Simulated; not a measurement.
**Question.** Monolayer Zr (P4/mbm in the vacuum cell, 4 atoms; Zr with 5 neighbours) is relaxed with DFT-PBE with PAW potentials. What in-plane lattice and thickness result?

**Answer.** a = 5.574 Å; 0.00 Å between the outermost nuclei.

Electronic character: metallic. Work function: 4.14 eV. Gap with spin–orbit coupling: none.

The layer was typed in or built on a layer type; whether it exists free-standing was not checked. It is flat by the symmetry kept. The PBE relaxation kept the symmetry of its start; its stability against distortions is not shown here. The run is not spin-polarised. Spin–orbit coupling is left out wherever it is not named.

Potentials: the later of the program's two PAW sets.
